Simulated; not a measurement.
Values for one crystal, relaxed and computed with DFT-PBEsol with PAW potentials; other levels are named.

* **Volume per atom**: 16.03 Å³
* **Band gap**: 6.65 eV (indirect)
* **Valence-band maximum**: at M
* **Mechanical stability**: stable (all eigenvalues of C positive)
* **Hill bulk and shear moduli**: 38.7 and 18.2 GPa
* **Poisson's ratio**: 0.30
* **Electron effective mass**: 0.49 mₑ (isotropic)

**Question.** Which of these materials gives this?
A. NaF, zinc blende
B. KI, rock salt
C. CoF2, nearly rutile
D. KF, CsCl type

**Answer.** D, KF, CsCl type

Space group Pm-3m (CsCl type). The workflow started from a Materials Project entry (that database holds measured and hypothetical structures alike); the Crystallography Open Database copy checked does not list it. It is not the phase usual at ambient conditions (space group No. 225). The cell was relaxed with PBEsol under the symmetry of its start; its stability against distortions is not shown here.

Potentials: the later of the program's two PAW sets.
